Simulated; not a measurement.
**fluorite-structured AcCl2**

Computed with an electronic-structure code (plane waves, PAW, 600 eV cutoff): PBE, scalar-relativistic, no spin polarisation, 8×8×8 k-mesh, Gaussian smearing of 0.05 eV; PAW files: the program's generated set soft_2.

```cif
data_structure
_symmetry_space_group_name_H-M 'Fm-3m'
_symmetry_Int_Tables_number 225
_cell_length_a 7.1251
_cell_length_b 7.1251
_cell_length_c 7.1251
_cell_angle_alpha 90.000
_cell_angle_beta 90.000
_cell_angle_gamma 90.000
_cell_volume 361.72
loop_
_atom_site_label
_atom_site_type_symbol
_atom_site_symmetry_multiplicity
_atom_site_Wyckoff_symbol
_atom_site_fract_x
_atom_site_fract_y
_atom_site_fract_z
_atom_site_occupancy
Ac1 Ac 4 a 0.00000 0.00000 0.00000 1
Cl1 Cl 8 c 0.25000 0.75000 0.75000 1
```

The cell came from substitution into a structure type; whether the compound takes it is for experiment to say.

The cell above was scaled in volume, its shape and atoms being fixed by the lattice's symmetry. Energies are counted from the cell above.

| V (Å³/atom) | ΔE (meV/atom) | P (GPa) |
| --- | --- | --- |
| 28.49 | 13.6 | 2.6 |
| 28.94 | 7.2 | 1.9 |
| 29.54 | 1.7 | 0.9 |
| 30.14 | 0.0 | 0.0 |
| 30.75 | 1.6 | -0.8 |
| 31.35 | ? | ? |
| 32.25 | 17.8 | -2.5 |
| 33.16 | 34.0 | -3.2 |

Q: Fill in the withheld row.

A: ΔE (meV/atom): 6.1, P (GPa): -1.6.

Q: What do the points give for the equilibrium volume, the bulk modulus and its pressure derivative (third-order Birch–Murnaghan)?

A: V0 = 30.14 Å³/atom, B0 = 43 GPa, B0′ isn't fixed: the energies give 4.7, and a fit of the pressures differs by over 0.35.

B0·V0 = 43.3 GPa × 30.14 Å³ = 8.15 eV/atom sets the scale: near the minimum ΔE ≈ ½ B0 V0 x², with x = V/V0 − 1, and a pressure of 0.4 GPa squeezes the volume by about 1 %. At the ends of the curve: x = −5.5 % predicts 12.3 meV/atom and the run gives 13.6; x = +10.0 % predicts 40.8 meV/atom and the run gives 34.0. The curve is steeper than the parabola on the compressed side and flatter on the expanded side: the bulk modulus rises with pressure.

Spin–orbit coupling, which matters for such heavy elements, is left out. The cell is a metal with an odd number of electrons, and spin polarisation wasn't tried.

Timing: 8 of the runs behind this (PBE single point; inputs of 3 atoms) took 1.3 to 7.8 s of wall time each (median 1.4 s), on 2 threads (processor not recorded). The program was a development build.
